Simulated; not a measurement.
## Y started on a Zn site and a Se vacancy, 7.32 Å apart on the ideal sites in zincblende ZnSe, 63 atoms, charge +1

Computed with DFT, r2SCAN, PAW, plane waves.

Input:

```yaml
crystal:
  lattice:
    - [11.266746, 0.000000, 0.000000]
    - [0.000000, 11.266746, 0.000000]
    - [0.000000, 0.000000, 11.266746]
  atoms:
    - { symbol: Zn, position: [0.970575, 0.970875, 0.971017] }
    - { symbol: Zn, position: [0.998408, 0.999207, 0.497291] }
    - { symbol: Zn, position: [0.998441, 0.496956, 0.998729] }
    - { symbol: Zn, position: [0.001590, 0.498485, 0.498684] }
    - { symbol: Zn, position: [0.496754, 0.999150, 0.998731] }
    - { symbol: Zn, position: [0.498537, 0.002066, 0.498949] }
    - { symbol: Zn, position: [0.498193, 0.498514, 0.002054] }
    - { symbol: Zn, position: [0.225700, 0.226548, 0.047838] }
    - { symbol: Zn, position: [0.246458, 0.247235, 0.501536] }
    - { symbol: Zn, position: [0.250656, 0.752850, 0.006444] }
    - { symbol: Zn, position: [0.241781, 0.765147, 0.499897] }
    - { symbol: Zn, position: [0.752870, 0.251345, 0.006681] }
    - { symbol: Zn, position: [0.765272, 0.241909, 0.499498] }
    - { symbol: Zn, position: [0.746378, 0.746662, 0.999985] }
    - { symbol: Zn, position: [0.752592, 0.753012, 0.496394] }
    - { symbol: Zn, position: [0.228337, 0.044101, 0.228719] }
    - { symbol: Zn, position: [0.251131, 0.006593, 0.753531] }
    - { symbol: Zn, position: [0.246908, 0.501167, 0.247329] }
    - { symbol: Zn, position: [0.241572, 0.499367, 0.765604] }
    - { symbol: Zn, position: [0.753126, 0.006624, 0.251458] }
    - { symbol: Zn, position: [0.746448, 0.999963, 0.746920] }
    - { symbol: Zn, position: [0.765102, 0.499369, 0.242106] }
    - { symbol: Zn, position: [0.752575, 0.496316, 0.753047] }
    - { symbol: Zn, position: [0.047151, 0.226769, 0.226188] }
    - { symbol: Zn, position: [0.006260, 0.251383, 0.753473] }
    - { symbol: Zn, position: [0.006055, 0.752875, 0.251109] }
    - { symbol: Zn, position: [0.999567, 0.746775, 0.746724] }
    - { symbol: Zn, position: [0.501055, 0.247229, 0.246893] }
    - { symbol: Zn, position: [0.499028, 0.241919, 0.765728] }
    - { symbol: Zn, position: [0.499525, 0.765143, 0.242227] }
    - { symbol: Zn, position: [0.496044, 0.752986, 0.753036] }
    - { symbol: Y, position: [0.490748, 0.490919, 0.491218] }
    - { symbol: Se, position: [0.122364, 0.122640, 0.625422] }
    - { symbol: Se, position: [0.122361, 0.624774, 0.122756] }
    - { symbol: Se, position: [0.127546, 0.623744, 0.623981] }
    - { symbol: Se, position: [0.624837, 0.122584, 0.122745] }
    - { symbol: Se, position: [0.623628, 0.128093, 0.624089] }
    - { symbol: Se, position: [0.623610, 0.623731, 0.127990] }
    - { symbol: Se, position: [0.629623, 0.629989, 0.630071] }
    - { symbol: Se, position: [0.372363, 0.372734, 0.127784] }
    - { symbol: Se, position: [0.362407, 0.362624, 0.645947] }
    - { symbol: Se, position: [0.363671, 0.890387, 0.127504] }
    - { symbol: Se, position: [0.373775, 0.879360, 0.626644] }
    - { symbol: Se, position: [0.890652, 0.363710, 0.127813] }
    - { symbol: Se, position: [0.878938, 0.373969, 0.626660] }
    - { symbol: Se, position: [0.871520, 0.871795, 0.127402] }
    - { symbol: Se, position: [0.874855, 0.875277, 0.624108] }
    - { symbol: Se, position: [0.372879, 0.128245, 0.373353] }
    - { symbol: Se, position: [0.363029, 0.128046, 0.891381] }
    - { symbol: Se, position: [0.362500, 0.645782, 0.362928] }
    - { symbol: Se, position: [0.373752, 0.626405, 0.879313] }
    - { symbol: Se, position: [0.890955, 0.127932, 0.363508] }
    - { symbol: Se, position: [0.871590, 0.127348, 0.872067] }
    - { symbol: Se, position: [0.878890, 0.626444, 0.374180] }
    - { symbol: Se, position: [0.874841, 0.624111, 0.875208] }
    - { symbol: Se, position: [0.127384, 0.372783, 0.372849] }
    - { symbol: Se, position: [0.127596, 0.363578, 0.891200] }
    - { symbol: Se, position: [0.127072, 0.890439, 0.364104] }
    - { symbol: Se, position: [0.126952, 0.871850, 0.871953] }
    - { symbol: Se, position: [0.645414, 0.362625, 0.362909] }
    - { symbol: Se, position: [0.626155, 0.374047, 0.879371] }
    - { symbol: Se, position: [0.626274, 0.879387, 0.374157] }
    - { symbol: Se, position: [0.623711, 0.875206, 0.875335] }
  symmetry: { detect: false }
kpoints:
  mp_grid: { grid: [1, 1, 1], shift: [0.25, 0.25, 0.25] }
hamiltonian:
  xc: r2scan
total_charge: 1
scf:
  occupations: { method: fermi_dirac, width: 0.01 }
output:
  forces: true
  eigenvalues: true
  populations: true
  charged_corrections: { epsilon: 8.6 }
  eigenstates: { kpoints: [[0.25, 0.25, 0.25]], e_range: [-6.0, 6.0], localisation: true }
  write_density: true
  write_potential: true
  elf: true
  volumetric_format: npy
```

Command:

```sh
dft run in.yaml --threads 4 --pin off --max-ram 42750MiB --runs-dir r --events-out ev --progress --plain --backend cuda --devices 0, --max-vram 37GiB
```

The program printed, less machine lines and repeats, with […] for rows cut from tables:

```
Pseudopotentials: kind: paw
Functional definition: r2SCAN
  parameter k0 = 0.174
  parameter k1 = 0.065
  parameter a1 = 4.9479
  exchange = r2scan_x(k0 = k0, k1 = k1, a1 = a1)
  correlation = r2scan_c
Crystal: 63 atoms, lattice volume = 1430.196 Å³
Basis set: ecut = 500 eV, 36257 PW (Γ), exchange–correlation on 360×360×360 points (64 copies of the dense FFT grid, shifted against one another)
Bands: 527, of which v1, the nominal top of the filled ones, is band 439 counted from 1 (438 counted from 0)
Symmetry: 1 space group operations
k-points: 1
Non-local potential: Zn, projectors of the file, l = 0: 2, l = 1: 2, l = 2: 3, l = 3: 1
Non-local potential: Y, projectors of the file, l = 0: 3, l = 1: 2, l = 2: 2, l = 3: 1
Non-local potential: Se, projectors of the file, l = 0: 2, l = 1: 2, l = 2: 3, l = 3: 1
PAW form: soft (Blöchl's): semilocal exchange-correlation on the pseudo side does not see the compensation charge
PAW frozen core: Zn, regenerated for the run's functional (the file was generated under x = pbe(κ = 0.804, μ = 0.2195149727645171), c = pbe(β = 0.06672455060314922))
PAW frozen core: Y, regenerated for the run's functional (the file was generated under x = pbe(κ = 0.804, μ = 0.2195149727645171), c = pbe(β = 0.06672455060314922))
PAW frozen core: Se, regenerated for the run's functional (the file was generated under x = pbe(κ = 0.804, μ = 0.2195149727645171), c = pbe(β = 0.06672455060314922))
PAW one-centre angular grid: Zn, 590 points (default); XC on 261 of its mesh's 2673 points in the sphere
PAW one-centre angular grid: Y, 590 points (default); XC on 160 Gauss nodes
PAW one-centre angular grid: Se, 590 points (default); XC on 160 Gauss nodes
Initial density: superposition of atomic densities (neutral atoms scaled as one to the charged cell's electrons: chi_scale 0, normalization atom), corrected by the library's trained network
Initial wavefunctions: pseudopotential atomic-orbital guess
Functional: x = r2scan, c = r2scan; τ floored in thin density (d = 2e-4 eV/Å³)
SCF iter   1: F=—  HF=-276838.212158 eV  |F-HF|=—  |Δ(HF+E_count)|=         —  Δρ=1.83e-2  dr2=2.77e0  dr2_τ=1.95e-1  ethr=1.77e-3  ⟨swp⟩=6.0  Hψ=2070  notcnv=0  defer=11
preconditioner: auto → Resta (q_TF=auto, 2.515 Å⁻¹)  ε∞=4.9  [insulator: Δε(μ)=2.917 eV  Ē_g=11.824 eV  σ=0.010 eV  W_gap=1.00  n_scr=388 (ndim 8)  ℏωp=23.4 eV  f_vac=0.105  D(μ)=0.00/eV (n_scr^D=0)  ε∞_Penn≈4.9]
SCF iter   2: F=—  HF=-276837.691260 eV  |F-HF|=—  |Δ(HF+E_count)|=   5.21e-1  Δρ=2.56e-3  dr2=1.82e-1  dr2_τ=1.06e-2  ethr=3.15e-4  ⟨swp⟩=2.0  Hψ=862  notcnv=0  defer=82
SCF iter   3: F=—  HF=-276837.594910 eV  |F-HF|=—  |Δ(HF+E_count)|=   9.63e-2  Δρ=3.66e-3  dr2=1.44e-1  dr2_τ=6.55e-4  ethr=2.07e-5  ⟨swp⟩=3.0  Hψ=703  notcnv=0  defer=82
SCF iter   4: F=—  HF=-276837.564135 eV  |F-HF|=—  |Δ(HF+E_count)|=   3.08e-2  Δρ=1.08e-3  dr2=2.03e-2  dr2_τ=1.32e-4  ethr=1.64e-5  ⟨swp⟩=2.0  Hψ=698  notcnv=0  defer=82
SCF iter   5: F=—  HF=-276837.557960 eV  |F-HF|=—  |Δ(HF+E_count)|=   6.17e-3  Δρ=2.79e-4  dr2=1.82e-3  dr2_τ=2.88e-5  ethr=2.32e-6  ⟨swp⟩=2.0  Hψ=890  notcnv=0  defer=82
SCF iter   6: F=—  HF=-276837.559821 eV  |F-HF|=—  |Δ(HF+E_count)|=   1.86e-3  Δρ=1.06e-4  dr2=2.47e-4  dr2_τ=2.73e-6  ethr=2.08e-7  ⟨swp⟩=2.0  Hψ=697  notcnv=0  defer=82
SCF iter   7: F=—  HF=-276837.558599 eV  |F-HF|=—  |Δ(HF+E_count)|=   1.22e-3  Δρ=6.70e-5  dr2=4.78e-5  dr2_τ=4.29e-7  ethr=2.81e-8  ⟨swp⟩=2.0  Hψ=836  notcnv=0  defer=82
SCF iter   8: F=—  HF=-276837.561364 eV  |F-HF|=—  |Δ(HF+E_count)|=   2.76e-3  Δρ=2.38e-5  dr2=9.01e-6  dr2_τ=1.19e-7  ethr=5.45e-9  ⟨swp⟩=2.0  Hψ=694  notcnv=0  defer=82
SCF iter   9: F=—  HF=-276837.561366 eV  |F-HF|=—  |Δ(HF+E_count)|=   2.02e-6  Δρ=6.98e-6  dr2=9.72e-7  dr2_τ=6.86e-9  ethr=1.03e-9  ⟨swp⟩=2.0  Hψ=694  notcnv=0  defer=82
SCF iter  10: F=-276837.561366 eV  HF=-276837.561366 eV  |F-HF|=3.57e-8  |Δ(HF+E_count)|=   4.18e-7  Δρ=2.33e-6  dr2=7.85e-8  dr2_τ=1.87e-9  ethr=1.14e-11  ⟨swp⟩=13.0  Hψ=4565  notcnv=0
SCF 1 converged in 10 iterations: F = -276837.561366 eV  dr2 = 7.85e-8
  greatest PAW one-centre occupation: 1.000 electrons in one spin orbital (limit 2), on the Se atom at site 59 (counted from 0), in its partial waves of l = 2
NSCF: frozen V_eff on 1 k-points
SCF converged after 10 iterations
Free energy (F): -276837.561366 eV
Harris-Foulkes:  -276837.561366 eV  (|F-HF|=3.57e-8)
Internal energy: -276837.561366 eV  (E = F + TS)
E sigma→0 (E₀):  -276837.561366 eV
Fermi energy:    7.890999 eV
--- Per-component energies (eV) ---
  E_band       = -12404.450271
  E_kinetic    = 8038.307907
  E_local      = -137307.683813  (includes V_loc(G=0)·N_el)
  E_nonlocal   = 753.079249
  E_hartree    = 63684.453780
  E_xc         = -7052.770988
  E_vxc        = -5153.372943  (∫ρ·V_xc dr)
  E_paw        = -119874.653309  (= ΣΔE_a)
  E_vpaw       = -6365.792259  (= ΣTr[D̂ρ^β])
  E_aug_tail   = -0.007766  (compensation charges beyond the density's cutoff)
  E_vtau       = 262.084605  (kinetic-family band-sum trace: ∫τ·v_τ [+ j·A + Jᵃ·Aᵃ] dr)
  E_ewald      = -85017.763414
  E_core_change = -60.523012  (= ΣΔE_core)
  E_smearing   = -0.000000  (= −TS)
  E_closure    = -0.000000  (closes the sum)
  E_deformation_potential = 12.675511  (in the stress; not in F)
  Σ components = -276837.561366   (vs F -276837.561366, Δ=0.00e0)
--- Forces (eV/Å), atoms counted from 1 ---
  atom   1  Zn     0.02337525     0.02523677     0.02583150
  atom   2  Zn     0.00120224    -0.00443509     0.00253151
  atom   3  Zn    -0.00048434     0.00402913     0.00035473
  atom   4  Zn     0.00282926    -0.01143987    -0.01256450
  atom   5  Zn     0.00109186    -0.00375432     0.00094192
  atom   6  Zn    -0.01340844     0.00196234    -0.01458772
  atom   7  Zn    -0.01113647    -0.01217556     0.00551459
  atom   8  Zn    -0.03950277    -0.04835248     0.00517225
  atom   9  Zn    -0.01350282    -0.01274714     0.00938358
  atom  10  Zn     0.01267164     0.00071326     0.00697713
  atom  11  Zn    -0.02244494     0.02254575    -0.00664053
  atom  12  Zn     0.00155059     0.01044339     0.00616453
  atom  13  Zn     0.01935491    -0.02226026    -0.00500160
  atom  14  Zn    -0.00040756     0.00178246    -0.01068055
  atom  15  Zn     0.00722307     0.00214462    -0.00375109
  atom  16  Zn    -0.05625546     0.02825880    -0.05571821
  atom  17  Zn     0.00888153     0.00595566    -0.00085937
  atom  18  Zn    -0.01200847     0.01006335    -0.01314295
  atom  19  Zn    -0.01752287    -0.00297943     0.01542942
  atom  20  Zn    -0.00340631     0.00571139     0.00871228
  atom  21  Zn    -0.00078184    -0.01136374    -0.00115877
  atom  22  Zn     0.01899760    -0.00509247    -0.02071760
  atom  23  Zn     0.00592681    -0.00631532     0.00334885
  atom  24  Zn     0.00409161    -0.04809051    -0.03833727
  atom  25  Zn     0.00710021     0.00951132     0.00059236
  atom  26  Zn     0.00761751    -0.00122016     0.01068033
  atom  27  Zn    -0.01157784    -0.00047024     0.00006779
  atom  28  Zn     0.00805548    -0.01270001    -0.01345970
  atom  29  Zn    -0.00256969    -0.02019276     0.01804511
  atom  30  Zn    -0.00776790     0.02178269    -0.02381009
  atom  31  Zn    -0.00904841     0.00307212     0.00675061
  atom  32  Y      0.00425979     0.01189119     0.01112007
  atom  33  Se    -0.00891635    -0.00940361     0.00638681
  atom  34  Se    -0.01185642     0.01726058    -0.00780280
  atom  35  Se     0.03910820    -0.00704013     0.00066412
  atom  36  Se     0.01263420    -0.00783500    -0.00504105
  atom  37  Se    -0.00102407     0.03350920    -0.00045867
  atom  38  Se    -0.00560772    -0.00770582     0.03867926
  atom  39  Se     0.02318714     0.02098955     0.01830270
  atom  40  Se     0.03497084     0.03124312     0.01791372
  atom  41  Se    -0.02365737    -0.01434814    -0.01265767
  atom  42  Se     0.01388186    -0.02892834     0.01128118
  atom  43  Se    -0.00406041    -0.01230523     0.01861643
  atom  44  Se    -0.02996727     0.00476290     0.00900004
  atom  45  Se    -0.01031364     0.00014187     0.01648396
  atom  46  Se     0.02510904     0.02482214    -0.05450408
  atom  47  Se     0.01068559     0.01235860     0.00971575
  atom  48  Se     0.03092336     0.00210029     0.02935734
  atom  49  Se     0.00875373    -0.00093827    -0.02404069
  atom  50  Se    -0.01964830    -0.01460643    -0.02161236
  atom  51  Se    -0.00425435     0.02198815    -0.01507009
  atom  52  Se    -0.02702681     0.01022662     0.00628369
  atom  53  Se     0.02283852    -0.05415288     0.02353980
  atom  54  Se    -0.01330318     0.01636027    -0.00225957
  atom  55  Se     0.01392353     0.00660246     0.01162127
  atom  56  Se     0.01470668     0.02913413     0.03255729
  atom  57  Se    -0.00232006     0.00886030    -0.03051837
  atom  58  Se     0.01275594    -0.02917174     0.01369292
  atom  59  Se    -0.05030594     0.02247480     0.02327679
  atom  60  Se    -0.00445771    -0.01841560    -0.02746509
  atom  61  Se     0.01725781    -0.00463857    -0.01014404
  atom  62  Se     0.01402690    -0.00978668    -0.00306528
  atom  63  Se     0.00945127     0.01479583     0.00997275
  max |Σ_I F_I| component: 1.31e-4 eV/Å
--- Charged-cell corrections in eV (Makov–Payne, q = +1.000 e, ε = 8.600) ---
  F (periodic)     = -276837.561366  (uncorrected; the corrections below are reported, never added to it)
  E_corr1          = +0.210829  (monopole, q²α_M/2εL)
  F Makov-Payne    = -276837.350537  (F + E_corr1; no measured alignment; for a localised charge, not one spread in a band: unchecked)
--- Band table (eV) ---
  k-point 0: bands = ["-41.0312", "-41.0311", "-41.0283", "-41.0231", "-41.0231", "-41.0203", "-41.0137", "-41.0137", "-41.0106", "-41.0061", "-41.0058", "-41.0043", "-41.0007", "-41.0005", "-40.9991", "-40.9990", "-40.9989", "-40.9967", "-40.9966", "-40.9958", "-40.9935", "-40.9924", "-40.9922", "-40.9905", "-40.9840", "-40.9839", "-40.9820", "-40.9786", "-40.9784", "-40.9765", "-40.9675", "-40.9 …
--- Löwdin populations: 63 sites ---
  site symbol       q [e]
     0     Zn     10.7622
     1     Zn     10.7207
     2     Zn     10.7208
     3     Zn     10.7206
     4     Zn     10.7207
     5     Zn     10.7206
     6     Zn     10.7205
     7     Zn     11.0121
     8     Zn     10.7218
     9     Zn     10.7235
    10     Zn     10.7273
    11     Zn     10.7239
    12     Zn     10.7274
    13     Zn     10.7262
    14     Zn     10.7208
    15     Zn     10.9885
    16     Zn     10.7239
    17     Zn     10.7221
    18     Zn     10.7274
    19     Zn     10.7239
    20     Zn     10.7264
    21     Zn     10.7274
    22     Zn     10.7208
    23     Zn     11.0106
    24     Zn     10.7239
    25     Zn     10.7235
    26     Zn     10.7263
    27     Zn     10.7218
    28     Zn     10.7274
    29     Zn     10.7273
    30     Zn     10.7208
    31      Y     10.1346
    32     Se     17.0805
    33     Se     17.0804
    34     Se     17.0654
    35     Se     17.0805
    36     Se     17.0656
    37     Se     17.0654
    38     Se     16.9087
    39     Se     17.0935
    40     Se     16.9100
    41     Se     17.0621
    42     Se     17.0710
    43     Se     17.0619
    44     Se     17.0711
    45     Se     17.0802
    46     Se     17.0740
    47     Se     17.0927
    48     Se     17.0611
    49     Se     16.9098
    50     Se     17.0713
    51     Se     17.0612
    52     Se     17.0803
    53     Se     17.0713
    54     Se     17.0738
    55     Se     17.0934
    56     Se     17.0617
    57     Se     17.0620
    58     Se     17.0802
    59     Se     16.9098
    60     Se     17.0711
    61     Se     17.0710
    62     Se     17.0740
  spilling = 0.006765 (of n_electrons = 878.000000)
```

Total energies depend on the potentials used, so only differences within one code and one set of settings carry meaning.

The atoms are those of an earlier PBEsol relaxation. One k point and one spin start were run, so the state needn't be the lowest, and an added charge can sit in a band of the host.

Time: 9.9 s of wall time on one NVIDIA H100 with 4 processor threads, on a host shared with other runs; peak host memory 4.1 GiB.
